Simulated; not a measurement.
An unnamed-code run. Input:

Unnamed-code input:
```yaml
crystal:
  lattice:
    - [1.6765548594, 0.9679593994, 8.1179893038]
    - [-1.6765548594, 0.9679593994, 8.1179893038]
    - [0.0, -1.9359187988, 8.1179893038]
  atoms:
    - { symbol: In, position: [0.0, 0.0, 0.0] }
    - { symbol: In, position: [0.7780517438, 0.7780517438, 0.7780517438] }
    - { symbol: In, position: [0.2219482562, 0.2219482562, 0.2219482562] }
kpoints:
  mp_grid: { grid: [14, 14, 14] }
hamiltonian:
  xc: r2scan
  pseudopotentials: { kind: paw }
scf:
  occupations: { method: gaussian, width: 0.1 }
relax:
  f_tol: 0.01
  max_steps: 60
  cell: { stress_tol: 0.008 }
output: { eigenvalues: true }
```

Output (shortened):

```
Relaxation: its limit of steps is 60 (relax.max_steps)
basis.fft_grid_basis auto: the FFT boxes are laid along the combinations [[1, 0, -1], [0, 1, -1], [0, 0, 1]] of the cell's own vectors, 3.353, 3.353 and 8.346 …
Pseudopotentials: kind: paw
Pseudopotential: In, paw, valence charge 13
Functional definition: r2SCAN
Crystal: 3 atoms, lattice volume = 79.045 Å³
Basis set: ecut = 500 eV, 2003 PW (Γ), FFT grids on a1−a3, a2−a3, a3, exchange–correlation on 100×100×256 points (64 copies of the dense FFT grid, shifted against one another)
Bands: 24, of which v1, the nominal top of the filled ones, is band 20 counted from 1 (19 counted from 0)
Symmetry: 12 space group operations
Space group: R-3m (ITA 166), of the structure as read, at distance tolerance 4.3e-5 Å
k-points: 288 of 2744
PAW frozen core: In, regenerated for the run's functional
Initial wavefunctions: pseudopotential atomic-orbital guess
Eigensolver: davidson
Functional: x = r2scan, c = r2scan; τ floored in thin density (d = 2e-4 eV/Å³)
all-band conjugate gradients solve this SCF's bands
SCF 1 converged in 7 iterations: F = -16835.426653 eV  dr2 = 2.03e-8
relax step   1: F+E_penalty+E_count = -16835.42665338 eV  Δ(F+E_penalty+E_count) = +0.000e0 eV  max|allowed force component| = 3.099e-2 eV/Å  Δτ_max = 0.0000 Å  P = +0.061 GPa  Ω = 79.045 Å³  (7 SCF iters, dr2 threshold 1.00e-7 eV, accepted)
density extrapolation: transplant  |δρ|_rms = 1.587e-2 e/Å³  SAD shift = 1.567e-2 e/Å³
Crystal: 3 atoms, lattice volume = 79.160 Å³
Initial density: handed on by an earlier stage of this run
Initial wavefunctions: those handed on with the density
SCF 2 converged in 6 iterations: F = -16835.427680 eV  dr2 = 1.53e-7
relax step   2: F+E_penalty+E_count = -16835.42768047 eV  Δ(F+E_penalty+E_count) = -1.027e-3 eV  max|allowed force component| = 1.127e-3 eV/Å  Δτ_max = 0.0076 Å  P = -0.021 GPa  Ω = 79.160 Å³  energy of the carried Pulay correction = -1.398e-5 eV  (6 SCF …
density extrapolation: transplant  |δρ|_rms = 1.585e-2 e/Å³  SAD shift = 7.586e-3 e/Å³
Crystal: 3 atoms, lattice volume = 79.119 Å³
Basis set: ecut = 500 eV, 2009 PW (Γ), FFT grids on a1−a3, a2−a3, a3, exchange–correlation on 100×100×256 points (64 copies of the dense FFT grid, shifted against one another)
SCF 3 converged in 6 iterations: F = -16835.428619 eV  dr2 = 9.64e-8
relax step   3: F+E_penalty+E_count = -16835.42861885 eV  Δ(F+E_penalty+E_count) = -9.384e-4 eV  max|allowed force component| = 8.063e-3 eV/Å  Δτ_max = 0.0014 Å  P = -0.011 GPa  Ω = 79.119 Å³  energy of the carried Pulay correction = -9.011e-6 eV  (6 SCF …
density extrapolation: transplant  |δρ|_rms = 1.588e-2 e/Å³  SAD shift = 5.842e-2 e/Å³
Crystal: 3 atoms, lattice volume = 79.267 Å³
Basis set: ecut = 500 eV, 1993 PW (Γ), FFT grids on a1−a3, a2−a3, a3, exchange–correlation on 100×100×256 points (64 copies of the dense FFT grid, shifted against one another)
the search or the solves at the SCF's close seem to have found levels that the self-consistency loop had missed (the run counts 3) …
SCF 4 converged in 9 iterations: F = -16835.428423 eV  dr2 = 7.05e-8
relax step   4: F+E_penalty+E_count = -16835.42842308 eV  Δ(F+E_penalty+E_count) = +1.958e-4 eV  max|allowed force component| = 2.875e-2 eV/Å  Δτ_max = 0.0145 Å  P = +0.035 GPa  Ω = 79.267 Å³  energy of the carried Pulay correction = -2.702e-5 eV  (9 SCF …
density extrapolation: transplant  |δρ|_rms = 1.610e-2 e/Å³  SAD shift = 4.564e-2 e/Å³
Crystal: 3 atoms, lattice volume = 79.184 Å³
Basis set: ecut = 500 eV, 2005 PW (Γ), FFT grids on a1−a3, a2−a3, a3, exchange–correlation on 100×100×256 points (64 copies of the dense FFT grid, shifted against one another)
SCF 5 converged in 13 iterations: F = -16835.430828 eV  dr2 = 1.30e-13
relax step   5: F+E_penalty+E_count = -16835.43082832 eV  Δ(F+E_penalty+E_count) = -2.209e-3 eV  max|allowed force component| = 1.539e-3 eV/Å  Δτ_max = 0.0031 Å  P = -0.052 GPa  Ω = 79.184 Å³  energy of the carried Pulay correction = -1.701e-5 eV  (13 SCF iters, accepted)
density extrapolation: transplant  |δρ|_rms = 1.589e-2 e/Å³  SAD shift = 2.824e-2 e/Å³
Crystal: 3 atoms, lattice volume = 78.975 Å³
Basis set: ecut = 500 eV, 1969 PW (Γ), FFT grids on a1−a3, a2−a3, a3, exchange–correlation on 100×100×256 points (64 copies of the dense FFT grid, shifted against one another)
SCF 6 converged in 8 iterations: F = -16835.433611 eV  dr2 = 9.02e-8
relax step   6: F+E_penalty+E_count = -16835.43361103 eV  Δ(F+E_penalty+E_count) = -2.783e-3 eV  max|allowed force component| = 1.415e-2 eV/Å  Δτ_max = 0.0045 Å  P = +0.114 GPa  Ω = 78.975 Å³  energy of the carried Pulay correction = +8.619e-6 eV  (8 SCF …
density extrapolation: transplant  |δρ|_rms = 1.607e-2 e/Å³  SAD shift = 1.464e-2 e/Å³
Crystal: 3 atoms, lattice volume = 79.113 Å³
Basis set: ecut = 500 eV, 1975 PW (Γ), FFT grids on a1−a3, a2−a3, a3, exchange–correlation on 100×100×256 points (64 copies of the dense FFT grid, shifted against one another)
SCF 7 converged in 7 iterations: F = -16835.433938 eV  dr2 = 1.37e-7
relax step   7: F+E_penalty+E_count = -16835.43393837 eV  Δ(F+E_penalty+E_count) = -3.273e-4 eV  max|allowed force component| = 1.361e-3 eV/Å  Δτ_max = 0.0048 Å  P = -0.005 GPa  Ω = 79.113 Å³  energy of the carried Pulay correction = -8.277e-6 eV  (7 SCF …
density extrapolation: transplant  |δρ|_rms = 1.598e-2 e/Å³  SAD shift = 6.574e-3 e/Å³
Crystal: 3 atoms, lattice volume = 79.147 Å³
SCF 8 converged in 7 iterations: F = -16835.434272 eV  dr2 = 4.33e-8
relax step   8: F+E_penalty+E_count = -16835.43427197 eV  Δ(F+E_penalty+E_count) = -3.336e-4 eV  max|allowed force component| = 9.789e-4 eV/Å  Δτ_max = 0.0002 Å  P = -0.001 GPa  Ω = 79.147 Å³  energy of the carried Pulay correction = -1.245e-5 eV  (7 SCF …
density extrapolation: transplant  |δρ|_rms = 1.601e-2 e/Å³  SAD shift = 2.145e-3 e/Å³
Crystal: 3 atoms, lattice volume = 79.120 Å³
SCF 9 converged in 6 iterations: F = -16835.434309 eV  dr2 = 1.19e-8
relax step   9: F+E_penalty+E_count = -16835.43430932 eV  Δ(F+E_penalty+E_count) = -3.735e-5 eV  max|allowed force component| = 1.015e-3 eV/Å  Δτ_max = 0.0006 Å  P = +0.007 GPa  Ω = 79.120 Å³  energy of the carried Pulay correction = -9.136e-6 eV  (6 SCF …
density extrapolation: transplant  |δρ|_rms = 1.600e-2 e/Å³  SAD shift = 1.789e-5 e/Å³
Crystal: 3 atoms, lattice volume = 79.121 Å³
SCF 10 converged in 3 iterations: F = -16835.434309 eV  dr2 = 4.65e-10
relax step  10: F+E_penalty+E_count = -16835.43430915 eV  Δ(F+E_penalty+E_count) = +1.681e-7 eV  max|allowed force component| = 1.023e-3 eV/Å  Δτ_max = 0.0000 Å  P = +0.006 GPa  Ω = 79.121 Å³  energy of the carried Pulay correction = -9.334e-6 eV  (3 SCF …
density extrapolation: transplant  |δρ|_rms = 1.600e-2 e/Å³  SAD shift = 6.684e-4 e/Å³
Crystal: 3 atoms, lattice volume = 79.135 Å³
SCF 11 converged in 6 iterations: F = -16835.434310 eV  dr2 = 4.19e-10
relax step  11: F+E_penalty+E_count = -16835.43430984 eV  Δ(F+E_penalty+E_count) = -6.865e-7 eV  max|allowed force component| = 4.478e-5 eV/Å  Δτ_max = 0.0003 Å  P =  0.000 GPa  Ω = 79.135 Å³  energy of the carried Pulay correction = -1.094e-5 eV  (6 SCF …
Crystal: 3 atoms, lattice volume = 79.135 Å³
Basis set: ecut = 500 eV, 1969 PW (Γ), FFT grids on a1−a3, a2−a3, a3, exchange–correlation on 96×96×256 points (64 copies of the dense FFT grid, shifted against one another)
Initial wavefunctions: pseudopotential atomic-orbital guess (no wavefunctions were taken with the density)
SCF 12 converged in 6 iterations: F = -16835.434482 eV  dr2 = 5.01e-13
relax step  12: F+E_penalty+E_count = -16835.43448181 eV  Δ(F+E_penalty+E_count) = -1.720e-4 eV  max|allowed force component| = 2.855e-5 eV/Å  Δτ_max = 0.0000 Å  P = +0.002 GPa  Ω = 79.135 Å³  stress off target by 1.31e-2 GPa  SCF on the basis re-selected at …
density extrapolation: transplant  |δρ|_rms = 1.600e-2 e/Å³  SAD shift = 2.457e-4 e/Å³
Crystal: 3 atoms, lattice volume = 79.140 Å³
SCF 13 converged in 6 iterations: F = -16835.434482 eV  dr2 = 1.76e-10
relax step  13: F+E_penalty+E_count = -16835.43448211 eV  Δ(F+E_penalty+E_count) = -2.939e-7 eV  max|allowed force component| = 1.070e-5 eV/Å  Δτ_max = 0.0000 Å  P =  0.000 GPa  Ω = 79.140 Å³  energy of the carried Pulay correction = -6.510e-7 eV  (6 SCF …
Crystal: 3 atoms, lattice volume = 79.140 Å³
SCF 14 converged in 8 iterations: F = -16835.434482 eV  dr2 = 2.93e-13
relax step  14: F+E_penalty+E_count = -16835.43448243 eV  Δ(F+E_penalty+E_count) = -3.205e-7 eV  max|allowed force component| = 1.068e-5 eV/Å  Δτ_max = 0.0000 Å  P =  0.000 GPa  Ω = 79.140 Å³  stress off target by 2.15e-4 GPa  SCF on the basis re-selected at …
SCF converged after 8 iterations
Stability not checked: this state was not tested for a lower state beside it, because too few of the mixer's solves of this state at the end of the SCF gave a …
Free energy (F): -16835.434482 eV
Harris-Foulkes:  -16835.434482 eV  (|F-HF|=3.64e-12)
Internal energy: -16835.428320 eV  (E = F + TS)
E sigma→0 (E₀):  -16835.431401 eV
Entropy (-TS):   -0.006162 eV (-2.054 meV/atom)
Fermi energy:    10.135207 eV
--- Per-component energies (eV) ---
  E_band       = -96.848870
  E_kinetic    = 723.515968
  E_local      = -3248.632841  (includes V_loc(G=0)·N_el)
  E_nonlocal   = 1099.690304
  E_hartree    = 1276.292673
  E_xc         = -604.531768
  E_vxc        = -322.889858  (∫ρ·V_xc dr)
  E_paw        = -12544.255885  (= ΣΔE_a)
  E_vpaw       = -924.088274  (= ΣTr[D̂ρ^β])
  E_aug_tail   = 0.000023  (compensation charges beyond the density's cutoff)
  E_vtau       = 22.970496  (kinetic-family band-sum trace: ∫τ·v_τ [+ j·A + Jᵃ·Aᵃ] dr)
  E_ewald      = -3540.403433
  E_core_change = 2.896638  (= ΣΔE_core)
  E_smearing   = -0.006162  (= −TS)
  E_closure    = 0.000000  (closes the sum)
  Σ components = -16835.434482   (vs F -16835.434482, Δ=0.00e0)
--- Forces (eV/Å), atoms counted from 1 ---
  atom   1  In     0.00000000     0.00000000     0.00000000
  atom   2  In     0.00000000     0.00000000    -0.00001068
  atom   3  In     0.00000000     0.00000000     0.00001068
  max |Σ_I F_I| component: 0.0 eV/Å
--- Stress (GPa, compression-positive) ---
       -0.000014       0.000000       0.000000
        0.000000      -0.000014       0.000000
        0.000000       0.000000      -0.000215
  P = ⅓ Tr σ = -0.0001 GPa (-0.001 kbar)
  The stress holds the Pulay correction. Without it, at fixed plane waves, as pw.x and ABINIT print it: P = -0.0195 GPa
  The stress includes an estimate of the error left by incomplete SCF convergence (largest component  0.0000 GPa …
--- Band table (eV; the first three rows and the last of 288) ---
  k-point 0: bands = ["-5.2471", "-5.2331", "-5.2120", "-5.1682", "-5.1682", "-5.1458", "-5.1458", "-5.1358", "-5.1358", "-5.0147", "-5.0147", "-4.8938", "-4.8938", "-4.8937", "-4.8937", "0.1159", "2.5464", "2.5495", "10.0865", "10.0872", "19.9762", …
  k-point 1: bands = ["-5.2390", "-5.2271", "-5.2046", "-5.1716", "-5.1525", "-5.1457", "-5.1364", "-5.1294", "-5.1206", "-5.0228", "-5.0197", "-4.9125", "-4.8971", "-4.8956", "-4.8920", "0.2245", "2.5412", "2.7731", "9.9657", "10.4193", "18.3782", "19.0180", …
  k-point 2: bands = ["-5.2418", "-5.2234", "-5.1869", "-5.1646", "-5.1494", "-5.1201", "-5.1100", "-5.0837", "-5.0791", "-5.0438", "-5.0298", "-4.9442", "-4.9189", "-4.8974", "-4.8907", "0.5527", "2.7538", "3.2162", "10.0581", "10.9531", "15.9905", …
  k-point 287: bands = ["-5.2569", "-5.2220", "-5.2120", "-5.1593", "-5.1593", "-5.1583", "-5.1583", "-5.1357", "-5.1357", "-4.9721", "-4.9721", "-4.9689", "-4.9689", "-4.8576", "-4.8576", "0.7146", "0.7202", "5.0586", "6.3979", "15.3404", "15.3555", …
  band table: 24 of 24 bands, residual norms ≤ 1.0e-3 eV
--- Relaxed structure (12 steps of the walk, 11 accepted, 2 SCFs on fresh bases) ---
  F+E_penalty+E_count = -16835.43448243 eV   max|allowed force component| = 1.068e-5 eV/Å   (the final SCF, on the basis selected at the relaxed cell)
to start a new deck from the relaxed geometry:
  cell:  # Å, volume = 79.1401 Å³
    - [1.6437384909631683, 0.9490128602349358, 8.455519310418358]
    - [-1.6437384909631683, 0.9490128602349358, 8.455519310418358]
    - [0.0, -1.8980257204698694, 8.455519310418358]
  atoms:
    - { symbol: In, position: [0.0, 0.0, 0.0] }
    - { symbol: In, position: [0.7778201048319549, 0.7778201048319549, 0.7778201048319549] }
    - { symbol: In, position: [0.22217989516804534, 0.22217989516804534, 0.22217989516804537] }
```

Cost: very roughly 14 core-minutes on shared cores.

The first step of the workflow began from a Materials Project structure, measured or hypothetical; the Crystallography Open Database copy checked does not list it. It is not the phase usual at ambient conditions (space group No. 139). The r²SCAN relaxation kept the symmetry of its start; its stability against distortions is not shown here. Scalar-relativistic: spin–orbit coupling is off unless named, which matters more the heavier the elements.

Potentials: the later of the program's two PAW sets.

The unnamed code is a plane-wave DFT program.
